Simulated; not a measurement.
Data:

ScPd3 in space group I4/mmm (No. 139; Pd on 2b, Pd on 4d, Sc on 2a), a = b = 3.9916 Å, c = 7.7952 Å, α = β = γ = 90.00°; the cell used has 4 atoms.

This is the PBEsol-relaxed structure.

Question: All from plane-wave PAW PBEsol, unless another level is named. Predict the density of states at the Fermi level.

Answer: 1.0 states/eV per atom (mean over ±0.08 eV).

Question: And the formation energy from the elements (no fitted shifts)?

Answer: -0.77 eV/atom.

A made-up cell: these elements were put on the sites of a structure type; neither database checked (COD, Materials Project) lists it. COD files the formula under space group No. 221. Whether it is the stable phase at ambient conditions was not checked. Symmetry was held in the PBEsol relaxation; whether a distortion lowers the energy is not shown. No spin polarisation was allowed. Axis ratios of metals converge slowly with the k-mesh, so a and c are less sure than the volume. The references are the lowest solids computed at this level, not always the standard phases. Scalar-relativistic: spin–orbit coupling is off unless named, which matters more the heavier the elements.

Potentials: the earlier of the program's two PAW sets. The files were generated under PBE; for other functionals the program regenerates the frozen cores, and for LDA and PBEsol the local potential too.
